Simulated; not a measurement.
# How far is this TbTl from the hull?

Method: DFT PBE, scalar-relativistic, plane waves, PAW, and for the lanthanide a 4f-in-core norm-conserving potential. All cells share a 690 eV cutoff and Γ-centred k meshes spaced at most about 0.3 Å⁻¹ (about 0.25 or finer for metals, 2π included). No spin polarisation.

The zero of energy is the elements' standard structures at the same level; no fitted shifts are applied.

Temperature and zero-point effects are left out. These runs have no spin–orbit coupling, which can matter for Tl.

The competitors are the elements and 5 reference phases of this chemical system (from databases or known types: Tb2Tl, Tb3Tl5, Tb5Tl3, TbTl, TbTl3), relaxed at the same level; other known phases may be missing.

The candidate was reached from: HgTe type (Fm-3m).

```xyz
2
Lattice="0.0000 3.1457 3.1457 3.1457 0.0000 3.1457 3.1457 3.1457 0.0000" Properties=species:S:1:pos:R:3 pbc="T T T"
Tb    3.1457    3.1457    3.1457
Tl    0.0000    0.0000    0.0000
```

Problem. Is it stable, and against what?

Solution. Not the lowest form: another structure of the same formula lies lower. Its formation energy is -0.070 eV/atom. The lowest competing phase at this composition is this:

```json
{"phase": "TbTl", "space group": "Pm-3m (No. 221)", "source": "COD", "share of atoms": "1.0000", "ΔE_f (eV/atom)": "-0.352"}
```

The candidate lies 0.28 eV/atom above this phase. The candidate matches no cell in the subsets of the Crystallography Open Database and the Materials Project at hand. The margin is far too high for a likely synthesis. It has the rock salt type.

The lanthanide is trivalent by construction, without f bands, f moments or other valences. The reference runs of the other elements, and any phases without the lanthanide, used 420 eV, which shifts energies against them by under 10 meV/atom. The lanthanide's reference is the lowest of its hcp, dhcp and fcc cells.
